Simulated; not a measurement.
According to PBE (plane waves, PAW), HfO₂ in the fluorite structure (Fm-3m) relaxes to a = 5.098 Å. Hf has 8 nearest neighbours from 2.21 Å (cubic); O has 4 nearest neighbours from 2.21 Å (tetrahedral). Its formation energy from the elements is -3.35 eV/atom, with no fitted shifts.

It is gapped at this level: 3.75 eV (direct). The valence maximum lies at X and the conduction minimum at X (3 equivalent valleys). Gap from PBE with spin–orbit coupling: 3.75 eV. Electrons at the band edge weigh 0.74, 0.74, 1.2 mₑ (principal values). The hole mass is 0.29, 3.1, 3.1 mₑ (principal values).

An equation-of-state fit gives a bulk modulus of 246 GPa.

This is a known high-temperature phase of the composition, computed here at zero pressure and temperature. The cell was relaxed with PBE under the symmetry of its start; whether a distortion lowers the energy is not shown. The run is not spin-polarised. The references are the lowest solids computed at this level, not always the standard phases (solids in place of the gases). Scalar-relativistic: spin–orbit coupling is off unless named, which matters more the heavier the elements.

Potentials: the earlier of the program's two PAW sets.
